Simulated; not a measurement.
A run. Input:

Input:
```yaml
crystal:
  lattice:
    - [-1.88829, 1.88829, 2.637275]
    - [1.88829, -1.88829, 2.637275]
    - [1.88829, 1.88829, -2.637275]
  atoms:
    - { symbol: Na, position: [0.0, 0.0, 0.0] }
kpoints:
  mp_grid: { grid: [15, 15, 15] }
hamiltonian:
  xc: r2scan
  dispersion: d4
  pseudopotentials: { kind: paw }
scf:
  occupations: { method: gaussian, width: 0.1 }
relax:
  f_tol: 0.01
  max_steps: 60
  cell: { stress_tol: 0.004 }
output: { eigenvalues: true }
```

Output (shortened):

```
Pseudopotential: Na, paw, valence charge 9
Functional definition: r2SCAN
Crystal: 1 atoms, lattice volume = 37.614 Å³
Basis set: ecut = 500 eV, 941 PW (Γ), exchange–correlation on 120×120×120 points (64 copies of the dense FFT grid, shifted against one another)
Bands: 9, of which v1, the nominal top of the filled ones, is band 5 counted from 1 (4 counted from 0)
Symmetry: 16 space group operations
Space group: I4/mmm (ITA 139), of the structure as read, at distance tolerance 3.4e-5 Å
k-points: 288 of 3375
SCF 1 converged in 6 iterations: F = -1488.618876 eV  dr2 = 4.35e-11
relax step   1: F+E_penalty+E_count = -1488.61887625 eV  Δ(F+E_penalty+E_count) = +0.000e0 eV  max|allowed force component| = 0.000e0 eV/Å  Δτ_max = 0.0000 Å  P = +0.010 GPa  Ω = 37.614 Å³  (6 SCF iters, dr2 threshold 1.00e-7 eV, accepted)
Crystal: 1 atoms, lattice volume = 37.624 Å³
SCF 2 converged in 3 iterations: F = -1488.618878 eV  dr2 = 5.22e-10
relax step   2: F+E_penalty+E_count = -1488.61887750 eV  Δ(F+E_penalty+E_count) = -1.253e-6 eV  max|allowed force component| = 0.000e0 eV/Å  Δτ_max = 0.0000 Å  P = +0.008 GPa  Ω = 37.624 Å³  energy of the carried Pulay correction = -4.710e-7 eV  (3 SCF iters, …
Crystal: 1 atoms, lattice volume = 37.726 Å³
SCF 3 converged in 5 iterations: F = -1488.618886 eV  dr2 = 6.60e-10
relax step   3: F+E_penalty+E_count = -1488.61888555 eV  Δ(F+E_penalty+E_count) = -8.048e-6 eV  max|allowed force component| = 0.000e0 eV/Å  Δτ_max = 0.0000 Å  P = -0.013 GPa  Ω = 37.726 Å³  energy of the carried Pulay correction = -5.565e-6 eV  (5 SCF iters, …
Crystal: 1 atoms, lattice volume = 37.731 Å³
SCF 4 converged in 4 iterations: F = -1488.618888 eV  dr2 = 1.44e-11
relax step   4: F+E_penalty+E_count = -1488.61888835 eV  Δ(F+E_penalty+E_count) = -2.794e-6 eV  max|allowed force component| = 0.000e0 eV/Å  Δτ_max = 0.0000 Å  P = -0.014 GPa  Ω = 37.731 Å³  energy of the carried Pulay correction = -5.800e-6 eV  (4 SCF iters, …
Crystal: 1 atoms, lattice volume = 37.699 Å³
SCF 5 converged in 4 iterations: F = -1488.618896 eV  dr2 = 8.93e-11
relax step   5: F+E_penalty+E_count = -1488.61889623 eV  Δ(F+E_penalty+E_count) = -7.884e-6 eV  max|allowed force component| = 0.000e0 eV/Å  Δτ_max = 0.0000 Å  P = -0.008 GPa  Ω = 37.699 Å³  energy of the carried Pulay correction = -4.143e-6 eV  (4 SCF iters, …
Crystal: 1 atoms, lattice volume = 37.673 Å³
SCF 6 converged in 6 iterations: F = -1488.618898 eV  dr2 = 7.33e-11
relax step   6: F+E_penalty+E_count = -1488.61889834 eV  Δ(F+E_penalty+E_count) = -2.111e-6 eV  max|allowed force component| = 0.000e0 eV/Å  Δτ_max = 0.0000 Å  P = -0.002 GPa  Ω = 37.673 Å³  energy of the carried Pulay correction = -2.816e-6 eV  (6 SCF iters, …
Crystal: 1 atoms, lattice volume = 37.663 Å³
SCF 7 converged in 8 iterations: F = -1488.618899 eV  dr2 = 7.96e-14
relax step   7: F+E_penalty+E_count = -1488.61889895 eV  Δ(F+E_penalty+E_count) = -6.108e-7 eV  max|allowed force component| = 0.000e0 eV/Å  Δτ_max = 0.0000 Å  P = +0.000 GPa  Ω = 37.663 Å³  energy of the carried Pulay correction = -2.288e-6 eV  (8 SCF iters, accepted)
Crystal: 1 atoms, lattice volume = 37.663 Å³
SCF 8 converged in 8 iterations: F = -1488.618903 eV  dr2 = 6.82e-16
relax step   8: F+E_penalty+E_count = -1488.61890253 eV  Δ(F+E_penalty+E_count) = -3.576e-6 eV  max|allowed force component| = 0.000e0 eV/Å  Δτ_max = 0.0000 Å  P = +0.000 GPa  Ω = 37.663 Å³  stress off target by 1.28e-3 GPa  SCF on the basis re-selected at …
dispersion: the relaxed geometry stands within reach of a switch of an atom's C6, across which e_disp changes (each atom's share, over what another start of …
SCF converged after 8 iterations
Free energy (F): -1488.618903 eV
Harris-Foulkes:  -1488.618903 eV  (|F-HF|=2.27e-13)
Internal energy: -1488.616280 eV  (E = F + TS)
E sigma→0 (E₀):  -1488.617591 eV
Entropy (-TS):   -0.002622 eV (-2.622 meV/atom)
Fermi energy:    1.684332 eV
--- Per-component energies (eV) ---
  E_band       = -252.771051
  E_kinetic    = 120.113886
  E_local      = -1450.308702  (includes V_loc(G=0)·N_el)
  E_nonlocal   = 115.898923
  E_hartree    = 531.694831
  E_xc         = -35.724575
  E_vxc        = -53.765574  (∫ρ·V_xc dr)
  E_paw        = -267.751750  (= ΣΔE_a)
  E_vpaw       = -52.944508  (= ΣTr[D̂ρ^β])
  E_aug_tail   = -0.000001  (compensation charges beyond the density's cutoff)
  E_vtau       = 4.845264  (kinetic-family band-sum trace: ∫τ·v_τ [+ j·A + Jᵃ·Aᵃ] dr)
  E_ewald      = -502.508140
  E_disp       = -0.004484  (pairwise vdW)
  E_core_change = -0.026267  (= ΣΔE_core)
  E_smearing   = -0.002622  (= −TS)
  E_closure    = 0.000000  (closes the sum)
  Σ components = -1488.618903   (vs F -1488.618903, Δ=0.00e0)
--- Forces (eV/Å), atoms counted from 1 ---
  atom   1  Na     0.00000000     0.00000000     0.00000000
  max |Σ_I F_I| component: 0.0 eV/Å
--- Stress (GPa, compression-positive) ---
       -0.000401       0.000000       0.000000
        0.000000      -0.000401       0.000000
        0.000000       0.000000       0.001281
  P = ⅓ Tr σ = 0.0002 GPa (0.002 kbar)
--- Band table (eV; the first three rows and the last of 288) ---
  k-point 0: bands = ["-53.8322", "-24.2265", "-24.2265", "-24.2265", "-1.7737", "13.5293", "13.5293", "13.5322", "14.6627"]
  k-point 1: bands = ["-53.8321", "-24.2279", "-24.2270", "-24.2270", "-1.6693", "12.5623", "12.9119", "12.9139", "14.8334"]
  k-point 2: bands = ["-53.8318", "-24.2320", "-24.2285", "-24.2285", "-1.3573", "11.3834", "11.9696", "11.9710", "13.4913"]
  k-point 287: bands = ["-53.8299", "-24.2582", "-24.2396", "-24.2387", "3.5768", "4.2697", "7.6838", "9.4281", "9.7158"]
--- Relaxed structure (7 steps of the walk, 7 accepted, 1 SCFs on fresh bases) ---
  F+E_penalty+E_count = -1488.61890253 eV   max|allowed force component| = 0.000e0 eV/Å   (the final SCF, on the basis selected at the relaxed cell)
  cell:  # Å, volume = 37.6626 Å³
    - [-1.881703347704601, 1.881703347704601, 2.659179679462577]
    - [1.881703347704601, -1.881703347704601, 2.659179679462577]
    - [1.881703347704601, 1.881703347704601, -2.659179679462577]
  atoms:
    - { symbol: Na, position: [0.0, 0.0, 0.0] }
```

Cost: about 80 core-seconds (a rough figure) on shared cores.

Space group Fm-3m (fcc (Cu type)). This is a known high-pressure phase of the composition, computed here at zero pressure and temperature. The start is a body-centred tetragonal cell (I4/mmm), slightly squashed along c from fcc, and the r²SCAN+D4 relaxation brought it to fcc within a small remainder; whether a distortion of lower symmetry lowers the energy is not shown. The pairwise dispersion correction was not fitted to metals. Point labels and valley counts follow the cell and symmetry of the run, lower than the named group.

Potentials: the later of the program's two PAW sets.

The program is a plane-wave DFT code.
